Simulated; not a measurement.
Sc2F2N:
```xyz
5
Lattice="3.1704 0.0000 0.0000 -1.5852 2.7456 0.0000 0.0000 0.0000 36.0000" Properties=species:S:1:pos:R:3 pbc="T T F"
F      0.0000     1.8304    15.5995
Sc     1.5852     0.9152    16.7792
N      0.0000     0.0000    18.0000
Sc     0.0000     1.8304    19.2208
F      1.5852     0.9152    20.4005
```
The layer is periodic in x and y and isolated along z.

Relaxed with r²SCAN+D4. Special points in fractions of this cell's reciprocal vectors: Γ (0.000, 0.000, 0.000); M (0.500, 0.000, 0.000); K (0.333, 0.333, 0.000).

Question: List the band energies nearest the Fermi level at these points for plane-wave PAW r²SCAN+D4.

Answer: In eV from the Fermi level; about four levels below and three above (degenerate sets whole), none deeper than 8.9 eV; points with the same levels are listed once.

```
k                          below           above
-  -----------------------------  --------------
Γ  -7.84 -7.84 -5.02 -4.03 -4.03  0.92 0.92 1.08
M        -5.75 -4.76 -4.37 -0.98  2.07 2.78 2.91
K  -7.85 -7.85 -5.41 -5.41 -4.82  1.16 1.58 1.58
```

Space group P-3m1 (M2XT2 MXene (fcc sites)-type). The layer was typed in or built on a layer type; whether it exists free-standing was not checked. The r²SCAN+D4 relaxation kept the symmetry of its start; whether a distortion lowers the energy is not shown. The workflow began spin-polarised and lost its moments.

Potentials: the later of the program's two PAW sets.
